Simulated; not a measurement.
In plane-wave PAW PBEsol, Rh in the diamond structure (Fd-3m) relaxes to a = 5.433 Å. Rh has 4 nearest neighbours from 2.35 Å (tetrahedral).

Electronic character: metallic (no gap). Gap from PBEsol with spin–orbit coupling: none (metallic). The magnetic state found is non-magnetic (starting moments vanished).

An equation-of-state fit gives a bulk modulus of 151 GPa. The relaxed-ion elastic constants in GPa are C11 = 138, C12 = 156, C44 = 6.7. The highest mode at Γ lies at 248 cm⁻¹.

The start of the workflow was typed in or built on a structure type; neither database checked (COD, Materials Project) lists it. It is not the phase usual at ambient conditions (space group No. 225). The PBEsol relaxation kept the symmetry of its start. At this level the phase is mechanically unstable. The workflow began spin-polarised and lost its moments. As this level gives no gap, shear constants depend on the k-mesh and smearing (Fermi–Dirac, 0.1 eV here). As this level gives no gap, phonon frequencies hold no LO–TO term and depend on the k-mesh and smearing (Fermi–Dirac, 0.1 eV here). Scalar-relativistic: spin–orbit coupling is off unless named, which matters more the heavier the elements.

Potentials: the earlier of the program's two PAW sets. The files were generated under PBE; for other functionals the program regenerates the frozen cores, and for LDA and PBEsol the local potential too.
